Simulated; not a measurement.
BaTiO₃:
```yaml
crystal:
  lattice:
    - [3.97020, 0.00000, 0.00000]
    - [0.00000, 3.97020, 0.00000]
    - [0.00000, 0.00000, 3.97020]
  atoms:
    - { symbol: Ba, position: [0.50000, 0.50000, 0.50000] }
    - { symbol: Ti, position: [0.00000, 0.00000, 0.00000] }
    - { symbol: O, position: [0.50000, 0.00000, 0.00000] }
    - { symbol: O, position: [0.00000, 0.50000, 0.00000] }
    - { symbol: O, position: [0.00000, 0.00000, 0.50000] }
```

Relaxed with PBEsol. Special points in fractions of this cell's reciprocal vectors: Γ (0.000, 0.000, 0.000); X (0.000, 0.500, 0.000); M (0.500, 0.500, 0.000); R (0.500, 0.500, 0.500).

Task: List the band energies nearest the valence-band maximum at these points for PBEsol with spin–orbit coupling in a plane-wave PAW code.

Result: In eV from the valence-band maximum; about four levels below and three above (degenerate sets whole), none deeper than 8.9 eV; points with the same levels are listed once.

```csv
k,below,above
Γ,-0.03 -0.03 -0.03 -0.03,1.80 1.80 1.80 1.80
X,-0.69 -0.69 -0.66 -0.66,1.95 1.95 3.64 3.64
M,-0.74 -0.74 -0.06 -0.06,3.67 3.67 3.69 3.69
R,0.00 0.00 0.00 0.00,4.37 4.37 4.37 4.37
```

Space group Pm-3m (cubic perovskite). This is a known high-temperature phase of the composition, computed here at zero pressure and temperature. Symmetry was held in the PBEsol relaxation; its stability against distortions is not shown here. No spin polarisation was allowed.

Potentials: the earlier of the program's two PAW sets. The files were generated under PBE; for other functionals the program regenerates the frozen cores, and for LDA and PBEsol the local potential too.
